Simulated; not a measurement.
SnS$_{2}$:
```
SnS2
1.0
    1.85123     1.06881     7.09002
   -1.85123     1.06881     7.09002
    0.00000    -2.13762     7.09002
Sn S
1 2
Direct
  0.00000   0.00000   0.00000
  0.26385   0.26385   0.26385
  0.73615   0.73615   0.73615
```

Relaxed with PBE. Special points in fractions of this cell's reciprocal vectors: Γ (0.000, 0.000, 0.000); T (0.500, 0.500, 0.500); H2 (0.818, 0.182, 0.500); H0 (0.500, -0.182, 0.182); L (0.500, 0.000, 0.000); S0 (0.341, -0.341, 0.000); S2 (0.659, 0.000, 0.341); F (0.500, 0.000, 0.500).

### Question
List the band energies nearest the valence-band maximum at these points for the unnamed program at the PBE level (PAW).

### Answer
In eV from the valence-band maximum; about four levels below and three above (degenerate sets whole), none deeper than 8.9 eV; points with the same levels are listed once.

| k | below | above |
|---|---|---|
| Γ | -0.48 -0.48 -0.46 -0.12 -0.12 | 2.07 3.78 5.38 5.38 |
| T | -0.49 -0.49 -0.11 -0.11 | 2.58 3.79 5.40 5.40 |
| H2 | -3.40 -2.93 -0.60 -0.54 | 2.63 5.88 6.37 |
| L | -2.17 -1.95 -0.57 -0.26 | 1.65 4.83 6.61 |
| S0 | -3.44 -2.98 -0.59 -0.56 | 2.64 5.99 6.29 |
| F | -2.19 -1.89 -0.32 -0.23 | 1.47 4.68 6.17 |

Space group R-3m. The cell is a constructed one: a structure type filled with these elements; neither database checked (COD, Materials Project) lists it. It is not the phase usual at ambient conditions (space group No. 164). The PBE relaxation kept the symmetry of its start; its stability against distortions is not shown here. A crystal of weakly bound layers computed without a dispersion correction: the cell and the soft elastic constants depend strongly on that. Spin–orbit coupling is left out wherever it is not named.

Potentials: the later of the program's two PAW sets.
